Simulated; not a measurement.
Phonons of a relaxed structure of Ru by density-functional perturbation theory (low response-accuracy setting, no LO–TO term) at Γ and zone-boundary points with q components 0 or ½ of the primitive reciprocal vectors. Calculation: PBE (plane waves to 420 eV, PAW, scalar-relativistic). Γ-centred k-mesh 16×16×6, Fermi–Dirac smearing 0.05 eV. The values are rounded to 5 cm⁻¹; in metals and narrow-gap cells they move by 10 % and more with mesh and smearing.

```
Ru
1.0
    2.70831     0.00000     0.00000
   -1.35415     2.34546     0.00000
    0.00000     0.00000     8.70304
Ru
4
Cartesian
  0.00000   0.00000   0.00000
  0.00000   0.00000   4.35152
  0.00000   1.56364   2.17576
  1.35415   0.78182   6.52728
```

Space group P6₃/mmc (No. 194), AFLOW prototype A_hP4_194_ac (A3', as in La).

```
q                                wavenumbers (cm⁻¹; i marks imaginary)
-----------  ---------------------------------------------------------
Γ                  0 (×3), 105 (×2), 140 (×2), 155 (×2), 190, 210, 225
M (½, 0, 0)  70, 105, 110, 120, 145, 150, 165, 170, 185, 200, 210, 235
A (0, 0, ½)                      65 (×4), 125 (×2), 145 (×4), 205 (×2)
L (½, 0, ½)           120 (×4), 140 (×2), 180 (×2), 185 (×2), 220 (×2)
```

No instability shows at these points (nothing beyond 15i cm⁻¹, the threshold used here). Other wavevectors were not sampled, so this does not prove stability.

No spin polarisation in the result.

The cell whose phonons are given is a generated cell of Ru: the first start was made by placing the elements on the sites of a structure type, and the end was not matched to a known phase here, so it may be hypothetical. A known form of Ru has the same space group but another cell.
